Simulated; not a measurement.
A run. Input:

Input:
```yaml
crystal:
  lattice:
    - [4.3182995583, 0.0, 0.0]
    - [0.0, 4.3182995583, 0.0]
    - [0.0, 0.0, 5.8212490927]
  atoms:
    - { symbol: La, position: [0.0, 0.0, 0.0] }
    - { symbol: Mg, position: [0.0, 0.5, 0.5] }
    - { symbol: Mg, position: [0.5, 0.0, 0.5] }
    - { symbol: Si, position: [0.5, 0.5, 0.1987901816] }
    - { symbol: Si, position: [0.5, 0.5, 0.8012098184] }
kpoints:
  mp_grid: { grid: [10, 10, 7] }
  band_path:
    path:
      - [[0.0, 0.0, 0.0], [0.0, 0.5, 0.0], [0.5, 0.5, 0.0], [0.0, 0.0, 0.0], [0.0, 0.0, 0.5], [0.0, 0.5, 0.5], [0.5, 0.5, 0.5], [0.0, 0.0, 0.5]]  # Γ-X-M-Γ-Z-R-A-Z
      - [[0.0, 0.5, 0.0], [0.0, 0.5, 0.5]]  # X-R
      - [[0.5, 0.5, 0.0], [0.5, 0.5, 0.5]]  # M-A
    npoints: 12
hamiltonian:
  xc: r2scan
  pseudopotentials: { kind: paw }
scf:
  n_extra_bands: 10
  convergence: { dr2_threshold: 0.0000000001 }
  occupations: { method: gaussian, width: 0.05 }
checkpoint: { write: metal.run }
output:
  forces: true
  stress: true
  eigenvalues: true
  cutoff_correction: 700 eV
  dos:
    e_range: [-15.0, 12.0]
    de: 0.05
    nscf_kmesh: { grid: [14, 14, 11] }
    projected: { site_lists: { cell: [La, Mg, Si] } }
```

Output (shortened):

```
La: projections on atomic orbitals take those of the free atom [Kr 4d10] 4f0 5s2 5p6 5d1 6s2, of charge +0.00 (hamiltonian.pseudopotentials.projection_atoms) …
Pseudopotential: La, paw, valence charge 11
Pseudopotential: Mg, paw, valence charge 10
Pseudopotential: Si, paw, valence charge 4
Functional definition: r2SCAN
Crystal: 5 atoms, lattice volume = 108.553 Å³
Basis set: ecut = 500 eV, 2773 PW (Γ), exchange–correlation on 128×128×180 points (64 copies of the dense FFT grid, shifted against one another)
Bands: 30, of which v1, the nominal top of the filled ones, is band 20 counted from 1 (19 counted from 0)
Symmetry: 16 space group operations
Space group: P4/mmm (ITA 123), of the structure as read, at distance tolerance 4.8e-5 Å
k-points: 84 of 700
SCF iter   1: F=—  HF=-11398.184512 eV  |F-HF|=—  |Δ(HF+E_count)|=         —  Δρ=7.82e-3  dr2=8.86e-2  dr2_τ=1.34e-2  ethr=1.77e-3  ⟨swp⟩=5.9  Hψ=11442  notcnv=0  defer=4
preconditioner: auto → Kerker (q_TF=auto, 2.300 Å⁻¹)
SCF iter   2: F=—  HF=-11398.262179 eV  |F-HF|=—  |Δ(HF+E_count)|=   7.77e-2  Δρ=4.16e-3  dr2=3.58e-2  dr2_τ=4.97e-4  ethr=2.27e-4  ⟨swp⟩=3.0  Hψ=5164  notcnv=0  defer=202
SCF iter   3: F=—  HF=-11398.255552 eV  |F-HF|=—  |Δ(HF+E_count)|=   6.63e-3  Δρ=7.54e-4  dr2=9.47e-4  dr2_τ=7.10e-5  ethr=9.18e-5  ⟨swp⟩=3.1  Hψ=4424  notcnv=0  defer=202
SCF iter   4: F=—  HF=-11398.255971 eV  |F-HF|=—  |Δ(HF+E_count)|=   4.19e-4  Δρ=3.25e-4  dr2=2.32e-4  dr2_τ=2.67e-6  ethr=2.43e-6  ⟨swp⟩=2.0  Hψ=3961  notcnv=0  defer=202
SCF iter   5: F=—  HF=-11398.256006 eV  |F-HF|=—  |Δ(HF+E_count)|=   3.48e-5  Δρ=8.40e-5  dr2=1.26e-5  dr2_τ=1.05e-7  ethr=5.94e-7  ⟨swp⟩=2.0  Hψ=2947  notcnv=0  defer=202
SCF iter   6: F=—  HF=-11398.256010 eV  |F-HF|=—  |Δ(HF+E_count)|=   4.17e-6  Δρ=2.24e-5  dr2=8.60e-7  dr2_τ=6.21e-9  ethr=3.22e-8  ⟨swp⟩=2.0  Hψ=3216  notcnv=0  defer=202
SCF iter   7: F=—  HF=-11398.256010 eV  |F-HF|=—  |Δ(HF+E_count)|=   3.26e-9  Δρ=6.46e-6  dr2=7.72e-8  dr2_τ=3.11e-10  ethr=2.20e-9  ⟨swp⟩=2.0  Hψ=3405  notcnv=0  defer=202
SCF iter   8: F=—  HF=-11398.256010 eV  |F-HF|=—  |Δ(HF+E_count)|=   3.62e-8  Δρ=1.02e-6  dr2=8.95e-10  dr2_τ=2.86e-11  ethr=1.98e-10  ⟨swp⟩=2.0  Hψ=3238  notcnv=0  defer=202
SCF iter  10: F=-11398.256010 eV  HF=-11398.256010 eV  |F-HF|=5.46e-12  |Δ(HF+E_count)|=  4.37e-11  Δρ=6.93e-8  dr2=7.90e-12  dr2_τ=1.85e-13  ethr=1.00e-12  ⟨swp⟩=4.0  Hψ=7133  notcnv=0
SCF 1 converged in 10 iterations: F = -11398.256010 eV  dr2 = 7.90e-12
NSCF: frozen V_eff on 111 k-points
NSCF: frozen V_eff on 216 k-points
SCF converged after 10 iterations
Free energy (F): -11398.256010 eV
Harris-Foulkes:  -11398.256010 eV  (|F-HF|=5.46e-12)
Internal energy: -11398.254379 eV  (E = F + TS)
E sigma→0 (E₀):  -11398.255194 eV
Entropy (-TS):   -0.001631 eV (-0.326 meV/atom)
Estimated correction to a cutoff of 700 eV: -0.005859 eV
Fermi energy:    8.866625 eV
--- Per-component energies (eV) ---
  E_band       = -726.245147
  E_kinetic    = 422.306408
  E_local      = -3706.328583  (includes V_loc(G=0)·N_el)
  E_nonlocal   = 335.028858
  E_hartree    = 1348.682802
  E_xc         = -289.614214
  E_vxc        = -338.543277  (∫ρ·V_xc dr)
  E_paw        = -7068.324473  (= ΣΔE_a)
  E_vpaw       = -153.027585  (= ΣTr[D̂ρ^β])
  E_aug_tail   = 0.000007  (compensation charges beyond the density's cutoff)
  E_vtau       = 16.953452  (kinetic-family band-sum trace: ∫τ·v_τ [+ j·A + Jᵃ·Aᵃ] dr)
  E_ewald      = -2439.868414
  E_core_change = -0.136770  (= ΣΔE_core)
  E_smearing   = -0.001631  (= −TS)
  E_closure    = 0.000000  (closes the sum)
  Σ components = -11398.256010   (vs F -11398.256010, Δ=0.00e0)
  [band-id]    e_kinetic+e_local+e_nonlocal+2·e_hartree+e_vxc+e_vpaw+e_augmentation_tail+e_vtau = -726.245116   (vs E_band -726.245147, Δ=3.15e-5)
--- Forces (eV/Å), atoms counted from 1 ---
  atom   1  La     0.00000000     0.00000000     0.00000000
  atom   2  Mg     0.00000000     0.00000000     0.00000000
  atom   3  Mg     0.00000000     0.00000000     0.00000000
  atom   4  Si     0.00000000     0.00000000     0.00012391
  atom   5  Si     0.00000000     0.00000000    -0.00012391
  max |Σ_I F_I| component: 0.0 eV/Å
--- Stress (GPa, compression-positive) ---
        0.006537       0.000000       0.000000
        0.000000       0.006537       0.000000
        0.000000       0.000000      -0.001743
  P = ⅓ Tr σ = 0.0038 GPa (0.038 kbar)
--- Band table (eV; the first three rows and the last of 84) ---
  k-point 0: bands = ["-69.8577", "-69.8540", "-34.9795", "-34.9795", "-34.9497", "-34.9497", "-34.9428", "-34.9367", "-25.0015", "-8.3711", "-8.2303", "-8.2303", "-1.5640", "2.7621", "3.1645", "7.0943", "7.0943", "7.9580", "8.7006", "8.7284", "8.7284", …
  k-point 1: bands = ["-69.8577", "-69.8540", "-34.9795", "-34.9795", "-34.9497", "-34.9497", "-34.9428", "-34.9367", "-25.0014", "-8.3759", "-8.2301", "-8.2301", "-1.4787", "1.9250", "4.1147", "7.1304", "7.1304", "7.9974", "8.5572", "8.5572", "8.8577", …
  k-point 2: bands = ["-69.8577", "-69.8540", "-34.9795", "-34.9795", "-34.9497", "-34.9497", "-34.9428", "-34.9367", "-25.0013", "-8.3867", "-8.2298", "-8.2298", "-1.2428", "1.0698", "5.3095", "7.2344", "7.2344", "8.0939", "8.2136", "8.2136", "9.1595", …
  k-point 83: bands = ["-69.8558", "-69.8558", "-34.9876", "-34.9748", "-34.9560", "-34.9418", "-34.9397", "-34.9397", "-24.9732", "-8.4552", "-8.4552", "-8.3021", "-0.4527", "1.7023", "4.9437", "4.9437", "6.4312", "6.4312", "7.7432", "7.8577", "10.3180", …
```

Cost: about 2.9 core-minutes (a rough figure) on shared cores.

The first step of the workflow began from a Materials Project structure, measured or hypothetical; the Crystallography Open Database copy checked does not list it. Its standing as an ambient phase is unchecked. Symmetry was held in the r²SCAN relaxation; its stability against distortions is not shown here. Scalar-relativistic: spin–orbit coupling is off unless named, which matters more the heavier the elements.

Potentials: the later of the program's two PAW sets.

The program is a plane-wave DFT code.
